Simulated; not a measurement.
SiGeO3:
```
SiGeO3
1.0
    3.40845     0.00000     0.00000
    0.00000     3.40845     0.00000
    0.00000     0.00000     4.40450
Si Ge O
1 1 3
Cartesian
  1.70422   1.70422   2.66016
  0.00000   0.00000   0.67288
  0.00000   1.70422   2.12611
  1.70422   0.00000   2.12611
  1.70422   1.70422   4.26374
```

Relaxed with r²SCAN+D4. Special points in fractions of this cell's reciprocal vectors: Γ (0.000, 0.000, 0.000); X (0.000, 0.500, 0.000); M (0.500, 0.500, 0.000); Z (0.000, 0.000, 0.500); R (0.000, 0.500, 0.500); A (0.500, 0.500, 0.500).

List the band energies nearest the valence-band maximum at these points for the unnamed program at the r²SCAN+D4 level (PAW).

In eV from the valence-band maximum; about four levels below and three above (degenerate sets whole), none deeper than 8.9 eV; points with the same levels are listed once.

| k | below | above |
|---|---|---|
| Γ | -3.40 -3.40 -3.18 -3.18 | 2.41 4.90 6.10 6.10 |
| X | -4.72 -3.67 -3.00 0.00 | 2.92 5.45 5.97 |
| M | -4.95 -4.95 -4.18 -3.11 -1.60 | 3.65 5.65 5.65 |
| Z | -3.92 -3.92 -3.09 -3.09 -2.14 | 2.27 3.85 6.44 6.44 |
| R | -4.98 -3.31 -3.29 -0.56 | 4.41 5.18 5.29 |
| A | -4.18 -2.69 -2.69 -1.60 | 5.08 5.08 5.98 |

Space group P4mm. The start of the workflow was typed in or built on a structure type; neither database checked (COD, Materials Project) lists it. Whether it is the stable phase at ambient conditions was not checked. Symmetry was held in the r²SCAN+D4 relaxation; whether a distortion lowers the energy is not shown. Spin–orbit coupling is left out wherever it is not named.

Potentials: the earlier of the program's two PAW sets. The files were generated under PBE; for other functionals the program regenerates the frozen cores, and for LDA and PBEsol the local potential too.
